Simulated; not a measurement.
A cold calorimeter or bolometer resolves small energies when its absorber holds little heat, and in an insulator that falls as (T/Θ)³.

The yardstick is sapphire. A cube of 5 mm edge at 2 K; all rows have a gap at this level.

Computed with a plane-wave PAW program. Debye temperature: r²SCAN, elastic tensor, Hill average; volume per atom, density: r²SCAN, relaxed cell.

Started from generated or typed cells, with no claim that the phase is known: 4H-CdS. Over 15 meV/atom above the lowest phase of their formula at hand: polar orthorhombic HfO2 (21 meV/atom, r²SCAN). Cs2AgBiBr6 is held in its cubic room-temperature phase; the real crystal turns tetragonal on cooling, well above 2 K, so its row is only a rough guide to the cold crystal. Spin–orbit coupling is left out unless named.

```tsv
crystal	Debye temperature (K)	V (Å³/atom)	density (g/cm³)
polar orthorhombic HfO2 (Pca2₁)	500	11.13	10.47
sapphire (α-Al2O3), reference	1040	8.50	3.99
Cs2AgBiBr6 (Fm-3m)	142	36.50	4.83
4H-CdS	217	25.39	4.72
HfSiO4 (I4₁/amd)	610	10.78	6.95
```

The figures follow from the printed values by these rules: C per volume = 1944 J/(K·mol)(T/Θ)³/(0.6022 V) = 3228 (T/Θ)³/V; thermodynamic noise = √(k_B T² C_total); relative noise = noise/noise_ref.

Task: Compute C, noise and relative noise for HfSiO4, showing the steps.

Result: 
C = 3228 × (2/610)³/10.78 = 1.055e-5 J/K per cm³; noise: 2 × √(1.3806×10⁻²³ × 1.055e-5 × 0.125)/1.602×10⁻¹⁹ = 53270 eV; relative noise: 53270/27000 = 1.97.

Task: Rank all rows by relative noise, lowest first.

Result: The same steps for every row:

```tsv
crystal	C (J/K per cm³)	noise (eV)	noise (relative)
polar orthorhombic HfO2 (Pca2₁)	1.856e-5	70660	2.6
sapphire (α-Al2O3), reference	2.701e-6	27000	1.00
Cs2AgBiBr6 (Fm-3m)	2.471e-4	257800	9.5
4H-CdS	9.954e-5	163600	6.1
HfSiO4 (I4₁/amd)	1.055e-5	53270	1.97
```

By relative noise (lowest first): sapphire (1.00 ± 0.060), HfSiO4 (1.97 ± 0.12), polar orthorhombic HfO2 (2.6 ± 0.16), 4H-CdS (6.1 ± 0.36), Cs2AgBiBr6 (9.5 ± 0.57). The ± follows from allowances picked for this note (Debye temperature 4 %, volume per atom 1 %), carried to first order and added in quadrature, each row's own inputs moving alone; ≈ joins neighbours closer than their two ± added in quadrature. On this figure 0 of 4 candidates do clearly better than the reference.

Θ comes from averaged elastic constants. Free carriers, two-level defects, nuclear spins and metal films add heat capacity that the Debye law lacks. Where several phases of a formula are at hand, those over 0.1 eV/atom above the lowest were not drawn (by r²SCAN where it compared them, else by the largest value; a layered or molecular lowest phase counts only with a dispersion term); other phases could lie lower still. Rows were sampled with a lean to familiar crystals, related or not, whatever their agreement with measurement; tables with many equal figures were not kept. Limits of the draw: gap over 1 eV but for Si, Ge and GaAs, no magnets; for moduli and speeds, an anisotropy index under 2.5, no layered crystals; no unfamiliar magnets. As a rule kept out of such tables: 4f compounds, open-shell compounds run without a Hubbard term, cells found unstable in the tests at hand, cells close to a higher symmetry, and runs set to a pressure or over 12 % in volume from the crystal's fullest run.
